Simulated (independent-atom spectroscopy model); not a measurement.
Calculated thin-foil intensities (RBEB ionisation, xraylib yields and rates) for an ideal detector. Only a fixed set of main lines is modelled (Kα, Kβ; from Sc Lℓ, Lη, Lα, Lβ1-4,6,15, Lγ1-3; from Gd Mα and Mβ, which are rough), and Siegbahn partners within 80 eV are merged at their weighted mean. Lines under 0.5 % are left out. Conditions: 100 keV beam, spectrum up to 10 keV.

Q: Every element of the compound shows at least one peak. Which elements are present, and in what ratio?

| energy (keV) | relative intensity |
| --- | --- |
| 0.395 | 1.0 |
| 0.452 | 2.5 |
| 0.458 | 0.91 |
| 0.525 | 100.0 |
| 2.634 | 0.77 |
| 2.984 | 20.7 |
| 3.151 | 7.8 |
| 3.223 | 1.9 |
| 3.348 | 1.9 |
| 3.485 | 2.1 |
| 3.520 | 0.73 |
| 3.780 | 0.69 |
| 3.936 | 54.3 |
| 4.221 | 24.3 |
| 4.292 | 10.0 |
| 4.508 | 7.6 |
| 4.509 | 10.2 |
| 4.803 | 3.5 |
| 4.932 | 1.3 |
| 5.065 | 2.1 |

In this model the signal per atom, relative to the largest, is 0.985 for the peak at 4.509, 0.537 for the peak at 0.525, 1.00 for the peak at 2.984, 0.875 for the peak at 3.936.

A: TiAg₂I₆O₁₈. Assignments: 0.395 Ti Lℓ, 0.452 Ti Lα1,2, 0.458 Ti Lβ1, 0.525 O Kα1,2, 2.634 Ag Lℓ, 2.984 Ag Lα1,2, 3.151 Ag Lβ1, 3.223 Ag Lβ3,4, 3.348 Ag Lβ2,15, 3.485 I Lℓ, 3.520 Ag Lγ1, 3.780 I Lη, 3.936 I Lα1,2, 4.221 I Lβ1, 4.292 I Lβ3,4, 4.508 I Lβ2,15, 4.509 Ti Kα1,2, 4.803 I Lγ1, 4.932 Ti Kβ1,3, 5.065 I Lγ2,3. Intensity over signal per atom gives Ti 10.2/0.985 ≈ 10, O 100.0/0.537 ≈ 190, Ag 20.7/1.00 ≈ 21, I 54.3/0.875 ≈ 62, in the ratio 1 : 18 : 2 : 6.
